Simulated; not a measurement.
**Absorbers for cryogenic calorimeters**

A comparison from first-principles data. A cold calorimeter or bolometer resolves small energies when its absorber holds little heat, and in an insulator that falls as (T/Θ)³.

The yardstick is diamond. A cube of 1 mm edge at 0.1 K; all rows have a gap at this level.

Data:

Computed with a plane-wave PAW program. Debye temperature: r²SCAN, elastic tensor, Hill average; volume per atom, density: r²SCAN, relaxed cell.

The figures follow from the printed values by these rules: C per volume = 1944 J/(K·mol)(T/Θ)³/(0.6022 V) = 3228 (T/Θ)³/V; thermodynamic noise = √(k_B T² C_total); relative noise = noise/noise_ref.

| crystal | Debye temperature (K) | V (Å³/atom) | density (g/cm³) | C (J/K per cm³) | noise (eV) | noise (relative) |
|---|---|---|---|---|---|---|
| GaAlN2 (P-4m2, tP4) | 753 | 10.89 | 4.75 | 6.943e-10 | 1.933 | 3.8 |
| GaAs (zinc blende) | 350 | 22.74 | 5.28 | 3.311e-9 | 4.220 | 8.2 |
| InGaP2 (R3m, hR4) | 361 | 22.98 | 4.45 | 2.986e-9 | 4.008 | 7.8 |
| diamond, reference | 2270 | 5.64 | 3.54 | 4.893e-11 | 0.5130 | 1.00 |
| InP (zinc blende) | 304 | 25.76 | 4.70 | 4.460e-9 | 4.898 | 9.5 |
| GaP (zinc blende) | 453 | 20.25 | 4.13 | 1.715e-9 | 3.037 | 5.9 |
| cubic BN | 1940 | 5.88 | 3.50 | 7.519e-11 | 0.6360 | 1.24 |

Runs started from generated or typed cells of the structure named: GaAs; diamond; InP; GaP; cubic BN. No claim is made that these are known or stable phases: GaAlN2 (P-4m2, tP4); InGaP2 (R3m, hR4). Of the phases: diamond is metastable against graphite at zero pressure. Over 15 meV/atom above the lowest phase of their formula at hand: cubic BN (60 meV/atom above a layered BN phase by r²SCAN without a dispersion term, so no safe verdict on which is stable). Spin–orbit coupling is left out unless named.

Worked example:

Arithmetic for InP:

C = 3228 × (0.1/304)³/25.76 = 4.460e-9 J/K per cm³; noise: 0.1 × √(1.3806×10⁻²³ × 4.460e-9 × 0.00100)/1.602×10⁻¹⁹ = 4.898 eV; relative noise: 4.898/0.5130 = 9.5.

Arithmetic for diamond:

- C = 3228 × (0.1/2270)³/5.64 = 4.893e-11 J/K per cm³
- noise: 0.1 × √(1.3806×10⁻²³ × 4.893e-11 × 0.00100)/1.602×10⁻¹⁹ = 0.5130 eV

Result:

By relative noise (lowest first): diamond (1.00 ± 0.060), cubic BN (1.24 ± 0.075), GaAlN2 (P-4m2, tP4) (3.8 ± 0.23), GaP (5.9 ± 0.36), InGaP2 (R3m, hR4) (7.8 ± 0.47) ≈ GaAs (8.2 ± 0.50), InP (9.5 ± 0.57). The ± follows from allowances picked for this note (Debye temperature 4 %, volume per atom 1 %), carried to first order and added in quadrature, each row's own inputs moving alone; ≈ joins neighbours closer than their two ± added in quadrature. 0 of the 6 others clearly beat the reference on this figure.

The trade-off between low relative noise and high density leaves these rows undominated: diamond (1.00, 3.54); GaAlN2 (P-4m2, tP4) (3.8, 4.75); GaAs (8.2, 5.28). The reference is on the front.

Debye temperature falls with density in these rows (rank correlation −0.68 over 7 rows). The usual reason: dense absorbers stop radiation well, but heavy atoms slow sound and lower Θ.

Caveats:

Θ comes from averaged elastic constants. Free carriers, two-level defects, nuclear spins and metal films add heat capacity that the Debye law lacks. Where several phases of a formula are at hand, those over 0.1 eV/atom above the lowest were not drawn (by r²SCAN where it compared them, else by the largest value; a layered or molecular lowest phase counts only with a dispersion term); other phases could lie lower still. Each row is the phase named, which need not be the stable one under ambient conditions. The rows are a sample and no shortlist: familiar crystals first, some related and some not, whatever their agreement with measurement; tables with many equal figures were not kept. Limits of the draw: gap over 1 eV but for Si, Ge and GaAs, no magnets; for moduli and speeds, an anisotropy index under 2.5, no layered crystals; no unfamiliar magnets, and cubic perovskites only if shown or known to be stable. As a rule kept out of such tables: 4f compounds, open-shell compounds run without a Hubbard term, cells found unstable in the tests at hand, cells close to a higher symmetry, and runs set to a pressure or over 12 % in volume from the crystal's fullest run.
